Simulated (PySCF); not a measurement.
## C3H5BO2 (SMILES C=CB(O)C=O): properties at several levels of theory

```json
[
 {"quantity": "highest occupied level", "value": "-5.87 eV", "level": "PBE/def2-TZVP, PySCF", "conditions": "[1]"},
 {"quantity": "highest occupied level", "value": "-5.83 eV", "level": "PBE/def2-TZVP, PySCF", "conditions": "[2]"},
 {"quantity": "highest occupied level", "value": "-6.15 eV", "level": "r2SCAN/def2-TZVP, PySCF", "conditions": "[1]"},
 {"quantity": "highest occupied level", "value": "-9.88 eV", "level": "ωB97X/def2-TZVP, PySCF", "conditions": "[2]"},
 {"quantity": "orbital gap", "value": "2.29 eV", "level": "PBE/def2-TZVP, PySCF", "conditions": "[1]"},
 {"quantity": "orbital gap", "value": "2.27 eV", "level": "PBE/def2-TZVP, PySCF", "conditions": "[2]"},
 {"quantity": "orbital gap", "value": "2.71 eV", "level": "r2SCAN/def2-TZVP, PySCF", "conditions": "[1]"},
 {"quantity": "orbital gap", "value": "9.54 eV", "level": "ωB97X/def2-TZVP, PySCF", "conditions": "[2]"}
]
```

[1] gas phase, geometry r2SCAN-D4/def2-SVP. [2] gas phase, geometry B3LYP-D3(BJ)/def2-SVP.

Each value carries the errors of the level beside it; levels differ from row to row.
